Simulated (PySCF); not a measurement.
A molecule has these computed properties:

* **orbital gap (PBE0/def2-TZVP, PySCF; gas phase, geometry PBE0-D3(BJ)/def2-SVP)**: 6.60 eV
* **orbital gap (PBE/def2-TZVP, PySCF; gas phase, geometry PBE0-D3(BJ)/def2-SVP)**: 4.29 eV
* **dipole moment (PBE0/def2-TZVP, PySCF; gas phase, geometry PBE0-D3(BJ)/def2-SVP)**: 2.45 D
* **dipole moment (PBE/def2-TZVP, PySCF; gas phase, geometry PBE0-D3(BJ)/def2-SVP)**: 2.24 D
* **mean static polarisability (PBE/def2-TZVP, PySCF; gas phase, geometry PBE0-D3(BJ)/def2-SVP)**: 53.6 bohr³
* **highest occupied level (PBE0/def2-TZVP, PySCF; gas phase, geometry PBE0-D3(BJ)/def2-SVP)**: -7.24 eV
* **mean static polarisability (PBE0/def2-TZVP, PySCF; gas phase, geometry PBE0-D3(BJ)/def2-SVP)**: 51.9 bohr³
* **highest occupied level (PBE/def2-TZVP, PySCF; gas phase, geometry PBE0-D3(BJ)/def2-SVP)**: -5.93 eV

**Question.** Which substance is it?
A. C3H4O2Si (SMILES O=C1C=C[SiH2]O1)
B. C2H3BF2O2 (SMILES CC(=O)OB(F)F)
C. CH3BrFIn (SMILES [CH3][In]([F])[Br])
D. C4H4F2 (SMILES CC=C=C(F)F)

**Answer.** D, C4H4F2 (SMILES CC=C=C(F)F). The others differ: C3H4O2Si (SMILES O=C1C=C[SiH2]O1) has dipole moment 4.30 D (PBE/def2-TZVP, PySCF; gas phase, geometry PBE-D3(BJ)/def2-SVP) and mean static polarisability 64.9 bohr³ (PBE/def2-TZVP, PySCF; gas phase, geometry PBE-D3(BJ)/def2-SVP); C2H3BF2O2 (SMILES CC(=O)OB(F)F) has orbital gap 5.12 eV (PBE/def2-TZVP, PySCF; gas phase, geometry ωB97X-D3(BJ)/def2-SVP) and highest occupied level -6.95 eV (PBE/def2-TZVP, PySCF; gas phase, geometry ωB97X-D3(BJ)/def2-SVP); CH3BrFIn (SMILES [CH3][In]([F])[Br]) has dipole moment 3.83 D (PBE/def2-TZVP, PySCF) and mean static polarisability 70.1 bohr³ (PBE/def2-TZVP, PySCF).
